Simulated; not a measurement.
GdSF:
```
GdSF
1.0
    3.83554     0.00000     0.00000
    0.00000     3.83554     0.00000
    0.00000     0.00000     6.85928
S F Gd
2 2 2
Cartesian
  1.91777   0.00000   4.43464
  0.00000   1.91777   2.42464
  0.00000   0.00000   0.00000
  1.91777   1.91777   0.00000
  1.91777   0.00000   1.56861
  0.00000   1.91777   5.29067
```
Starting moments (μB, in the order of the atoms S S F F Gd Gd): 0.0 0.0 0.0 0.0 7.0 7.0.

Relaxed with r²SCAN.

Task: Which orbitals make up the states near the band edges in r²SCAN in a plane-wave PAW code?

Result: Top 1 eV of the valence band: S 3p 80 %, Gd 5d 11 %. Bottom 1 eV of the conduction band: Gd 5d 47 %, Gd 4f 44 %. Projections are on Löwdin-orthogonalised atomic valence shells; empty p or d shells of many metals are not among them.

Task: Tabulate the density of states.

Result: States/eV per cell of 6 atoms, in 0.25 eV bins, energy from the valence-band maximum.

| E (eV) | total | Gd 4f | Gd 5d | F 2p |
|---|---|---|---|---|
| -7.88 | 0.00 | 0.00 | 0.00 | 0.00 |
| -7.63 | 0.00 | 0.00 | 0.00 | 0.00 |
| -7.38 | 0.00 | 0.00 | 0.00 | 0.00 |
| -7.13 | 0.00 | 0.00 | 0.00 | 0.00 |
| -6.88 | 1.01 | 0.02 | 0.10 | 0.81 |
| -6.63 | 5.13 | 0.09 | 0.50 | 4.24 |
| -6.38 | 5.61 | 0.12 | 0.52 | 4.64 |
| -6.13 | 9.70 | 0.39 | 0.70 | 7.97 |
| -5.88 | 9.70 | 0.24 | 0.61 | 8.41 |
| -5.63 | 3.88 | 0.19 | 0.18 | 3.37 |
| -5.38 | 3.43 | 0.28 | 0.13 | 2.92 |
| -5.13 | 5.03 | 0.82 | 0.14 | 3.97 |
| -4.88 | 3.77 | 0.31 | 0.10 | 3.30 |
| -4.63 | 0.73 | 0.01 | 0.02 | 0.70 |
| -4.38 | 48.46 | 47.02 | 0.18 | 0.65 |
| -4.13 | 7.54 | 5.99 | 0.10 | 1.38 |
| -3.88 | 0.00 | 0.00 | 0.00 | 0.00 |
| -3.63 | 0.12 | 0.00 | 0.02 | 0.00 |
| -3.38 | 2.05 | 0.06 | 0.36 | 0.08 |
| -3.13 | 4.72 | 0.15 | 0.67 | 0.34 |
| -2.88 | 3.95 | 0.12 | 0.51 | 0.28 |
| -2.63 | 3.15 | 0.08 | 0.45 | 0.15 |
| -2.38 | 1.27 | 0.04 | 0.16 | 0.07 |
| -2.13 | 1.54 | 0.03 | 0.18 | 0.06 |
| -1.88 | 4.98 | 0.10 | 0.77 | 0.15 |
| -1.63 | 5.02 | 0.08 | 0.78 | 0.16 |
| -1.38 | 6.42 | 0.11 | 1.12 | 0.25 |
| -1.13 | 5.60 | 0.10 | 0.88 | 0.17 |
| -0.88 | 3.63 | 0.09 | 0.51 | 0.10 |
| -0.63 | 2.85 | 0.08 | 0.32 | 0.08 |
| -0.38 | 2.34 | 0.06 | 0.16 | 0.07 |
| -0.13 | 0.36 | 0.00 | 0.02 | 0.01 |
| 0.12 | 0.00 | 0.00 | 0.00 | 0.00 |
| 0.37 | 0.00 | 0.00 | 0.00 | 0.00 |
| 0.62 | 0.00 | 0.00 | 0.00 | 0.00 |
| 0.87 | 0.00 | 0.00 | 0.00 | 0.00 |
| 1.12 | 0.00 | 0.00 | 0.00 | 0.00 |
| 1.37 | 0.00 | 0.00 | 0.00 | 0.00 |
| 1.62 | 0.02 | 0.00 | 0.02 | 0.00 |
| 1.87 | 0.09 | 0.01 | 0.08 | 0.00 |
| 2.12 | 0.32 | 0.11 | 0.18 | 0.00 |
| 2.37 | 0.77 | 0.49 | 0.23 | 0.00 |
| 2.62 | 19.24 | 18.50 | 0.43 | 0.03 |
| 2.87 | 36.16 | 35.08 | 0.46 | 0.12 |
| 3.12 | 0.45 | 0.13 | 0.25 | 0.01 |
| 3.37 | 0.55 | 0.07 | 0.38 | 0.02 |
| 3.62 | 0.78 | 0.05 | 0.59 | 0.02 |
| 3.87 | 1.82 | 0.05 | 1.47 | 0.03 |
| 4.12 | 3.38 | 0.05 | 2.70 | 0.06 |
| 4.37 | 3.69 | 0.06 | 2.99 | 0.08 |
| 4.62 | 4.36 | 0.06 | 3.47 | 0.14 |
| 4.87 | 6.09 | 0.06 | 4.82 | 0.17 |
| 5.12 | 6.15 | 0.06 | 4.81 | 0.18 |
| 5.37 | 6.09 | 0.05 | 4.72 | 0.18 |
| 5.62 | 5.82 | 0.05 | 4.50 | 0.19 |
| 5.87 | 6.75 | 0.04 | 5.24 | 0.22 |
| 6.12 | 6.15 | 0.03 | 4.64 | 0.21 |

Space group P4/nmm. The workflow started from an entry of the Crystallography Open Database (COD). Its standing as an ambient phase is unchecked. The cell was relaxed with r²SCAN under the symmetry of its start; whether a distortion lowers the energy is not shown. Magnetic state: ferromagnetic, chosen from 2 collinear starts compared on coarse meshes (ties went to the first, and starts can fall back to one state), not a proven ground state. The 4f shell is in the valence, and the state reached may lie above the lowest one. Other orbital occupations within this spin state were not tried. No Hubbard U is applied. Spin–orbit coupling is left out wherever it is not named.

Potentials: the later of the program's two PAW sets.
